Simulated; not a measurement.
HgS (zinc blende, space group No. 216), a = 5.9914 Å, b = 5.9914 Å, c = 5.9914 Å, α = 90.00°, β = 90.00°, γ = 90.00°; the cell used has 2 atoms.

PBE in a plane-wave PAW code gives no gap without spin–orbit coupling.

What happens when spin–orbit coupling is switched on?

A gap of about 0.04 eV opens (the smaller of those on the k-mesh and on the standard path; no search for the edges was made).

Space group F-43m (zinc blende). The cell was relaxed with PBE under the symmetry of its start; of distortions, only those at the zone centre were tested.

Potentials: the later of the program's two PAW sets.
